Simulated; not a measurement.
ScIr3:
```
CELL_PARAMETERS angstrom
     -1.96607     1.96607     3.91799
      1.96607    -1.96607     3.91799
      1.96607     1.96607    -3.91799
ATOMIC_POSITIONS crystal
  Ir 0.50000 0.50000 0.00000
  Ir 0.75000 0.25000 0.50000
  Ir 0.25000 0.75000 0.50000
  Sc 0.00000 0.00000 0.00000
```

This is the r²SCAN-relaxed structure.

Question: All from the unnamed program at the r²SCAN level (PAW), unless another level is named. Give the formation energy from the elements (no fitted shifts).

Answer: -0.54 eV/atom.

Question: What about the density of states at the Fermi level?

Answer: 0.85 states/eV per atom (mean over ±0.08 eV).

Space group I4/mmm. A made-up cell: these elements were put on the sites of a structure type; neither database checked (COD, Materials Project) lists it. Its standing as an ambient phase is unchecked. The r²SCAN relaxation kept the symmetry of its start; whether a distortion lowers the energy is not shown. The run is not spin-polarised. The references are the lowest solids computed at this level, not always the standard phases. Scalar-relativistic: spin–orbit coupling is off unless named, which matters more the heavier the elements.

Potentials: the earlier of the program's two PAW sets. The files were generated under PBE; for other functionals the program regenerates the frozen cores, and for LDA and PBEsol the local potential too.
